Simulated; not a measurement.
Ca5P8, in the lowest among the structures calculated here: C2/m (No. 12), mS26; a = 6.911 Å, b = 11.897 Å, c = 7.488 Å, α = γ = 90.00°, β = 108.18°; Ca 2d (0.000, 0.500, 0.500); Ca 4h (0.500, 0.325, 0.500); Ca 4g (0.000, 0.335, 0.000); P 4i (0.222, 0.000, 0.758); P 8j (0.232, 0.152, 0.240); P 4i (0.053, 0.000, 0.163). Method: r2SCAN (plane waves to 500 eV, PAW, scalar-relativistic). Element references, the lowest calculated here: P (Cmce), Ca (Fm-3m).

Total energies (eV/atom, σ → 0; comparable only within this code, potentials and settings):

| phase | E (eV/atom) |
|---|---|
| Ca5P8 (C2/m) | -1168.903 |
| P (Cmce) | -759.164 |
| Ca (Fm-3m) | -1821.674 |

Task: What is the formation energy of this C2/m form of Ca5P8 from the elements?

Result: E_f = -1168.903 − [5 × (-1821.674) + 8 × (-759.164)] / 13 = -1.08 eV/atom (-14.1 eV per formula unit).

Static energies, no anion corrections, no zero-point energy. Values are rounded to 0.01 eV/atom. The compounds carry no spin polarisation.
